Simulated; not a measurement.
Ti2COSe:
```
CELL_PARAMETERS angstrom
      3.11710     0.00000     0.00000
     -1.55855     2.69949     0.00000
      0.00000     0.00000    36.00000
ATOMIC_POSITIONS crystal
  O  0.00000 0.00000 0.42921
  Ti 0.33333 0.66667 0.45275
  C  0.66667 0.33333 0.48971
  Ti 0.00000 0.00000 0.52147
  Se 0.33333 0.66667 0.57079
```
The layer is periodic in x and y and isolated along z.

Relaxed with r²SCAN+D4. Special points in fractions of this cell's reciprocal vectors: Γ (0.000, 0.000, 0.000); M (0.500, 0.000, 0.000); K (0.333, 0.333, 0.000).

List the band energies nearest the Fermi level at these points for the unnamed program at the r²SCAN+D4 with spin–orbit coupling level (PAW).

In eV from the Fermi level; about four levels below and three above (degenerate sets whole), none deeper than 8.9 eV; points with the same levels are listed once.

| k | below | above |
|---|---|---|
| Γ | -2.23 -2.23 -2.03 -2.03 | 0.39 0.39 0.40 0.40 |
| M | -0.59 -0.59 -0.16 -0.16 | 1.48 1.48 1.73 1.73 |
| K | -3.08 -3.05 -2.76 -2.75 | 0.95 0.95 1.23 1.23 |

Space group P3m1 (Janus MXene-type). The layer was typed in or built on a layer type; whether it exists free-standing was not checked. The cell was relaxed with r²SCAN+D4 under the symmetry of its start; whether a distortion lowers the energy is not shown. No spin polarisation was allowed. Without spin polarisation and U, an open-shell compound can come out a false metal.

Potentials: the later of the program's two PAW sets.
